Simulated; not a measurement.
Ni:
```yaml
crystal:
  lattice:
    - [0.00000, 1.72856, 1.72856]
    - [1.72856, 0.00000, 1.72856]
    - [1.72856, 1.72856, 0.00000]
  atoms:
    - { symbol: Ni, position: [0.00000, 0.00000, 0.00000] }
```

Relaxed with PBEsol. Special points in fractions of this cell's reciprocal vectors: Γ (0.000, 0.000, 0.000); X (0.500, 0.000, 0.500); U (0.625, 0.250, 0.625); K (0.375, 0.375, 0.750); L (0.500, 0.500, 0.500); W (0.500, 0.250, 0.750).

### Question
List the band energies nearest the Fermi level at these points for the unnamed program at the PBEsol level (PAW).

### Answer
In eV from the Fermi level; about four levels below and three above (degenerate sets whole), none deeper than 8.9 eV; … stands for higher levels left out; points with the same levels are listed once.

```
k                    below        above
-  -----------------------  -----------
Γ        -2.02 -2.02 -2.02            …
X        -4.67 -4.03 -0.01  0.19 0.19 …
U  -3.56 -1.77 -0.63 -0.09            …
L  -4.81 -2.07 -2.07 -0.37            …
W  -3.69 -2.81 -2.81 -0.89       0.19 …
```

Space group Fm-3m (fcc (Cu type)). The PBEsol relaxation kept the symmetry of its start. The workflow began spin-polarised and lost its moments. Textbook magnetic order: ferromagnetic.

Potentials: the earlier of the program's two PAW sets. The files were generated under PBE; for other functionals the program regenerates the frozen cores, and for LDA and PBEsol the local potential too.
